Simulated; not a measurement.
## fluorite-structured ThH2

Level of theory: DFT, LDA, scalar-relativistic, no spin polarisation; plane waves to 420 eV with PAW datasets, Γ-centred 10×10×10 mesh, 0.05 eV Gaussian smearing. The datasets are the program's generated set soft_2.

```yaml
crystal:
  lattice:
    - [0.00000, 2.71318, 2.71318]
    - [2.71318, 0.00000, 2.71318]
    - [2.71318, 2.71318, 0.00000]
  atoms:
    - { symbol: Th, position: [0.00000, 0.00000, 0.00000] }
    - { symbol: H, position: [0.25000, 0.25000, 0.25000] }
    - { symbol: H, position: [0.75000, 0.75000, 0.75000] }
```

This is a trial structure; measured cells of the compound in the Crystallography Open Database are in space group I4/mmm.

At this volume the pressure is -1.2 GPa; it isn't quite the equilibrium of this level of theory.

The cell has space group Fm-3m (read at 0.01 Å). In it the stress is -1.24, -1.24, -1.24, 0.00, 0.00, 0.00 GPa and the largest force component 0.000 eV/Å. Each change below starts from this cell, without further relaxation. Stress is in GPa, positive in compression, in the order xx, yy, zz, yz, xz, xy; energies are counted from the cell above and are free energies with the smearing's entropy, which match forces and stress in a metal.

**Question.** What happens when atom 2 (H) is moved by 0.20 Å along z?

**Answer.** The energy changes by 71.0 meV per cell, and the force on it along the shift is -0.694 eV/Å (−F/u = 3.47 eV/Å²). Stress: -0.63, -0.63, -0.84, 0.00, 0.00, -3.22.
```tsv
atom	Fx (eV/Å)	Fy	Fz
Th1	0.000	0.000	0.646
H2	0.000	0.000	-0.694
H3	0.000	0.000	0.049
```
In a harmonic crystal the energy would rise by −½F·u = ½ × 3.47 × 0.20² eV = 69.4 meV, which matches.

**Question.** What stress follows from an engineering strain of 3 % in xy, atoms carried along?

**Answer.** -1.01, -1.01, -1.58, 0.00, 0.00, -0.32 GPa; the energy changes by -0.3 meV per cell.
| atom | Fx (eV/Å) | Fy | Fz |
| --- | --- | --- | --- |
| Th1 | 0.000 | 0.000 | 0.000 |
| H2 | 0.000 | 0.000 | -0.130 |
| H3 | 0.000 | 0.000 | 0.130 |
The stress implies an energy change of 1.2 meV, which the run doesn't match: the electronic state changed under the strain or, in a metal, the mesh is too coarse, so no elastic constant can be read from it.

No spin–orbit coupling, a notable omission for heavy elements.

Run times: 3 timed runs behind this (LDA single point; inputs of 3 atoms) needed 2.4 to 5.2 s of wall time each, on 4 threads of Arm Neoverse N1. Launch command: `dft run input.yaml --threads 4 --pin off --max-ram 4096MiB --backend cpu --events-out ev --progress --plain --runs-dir out`. The hosts were shared, so the times are rough. The program was a development build.
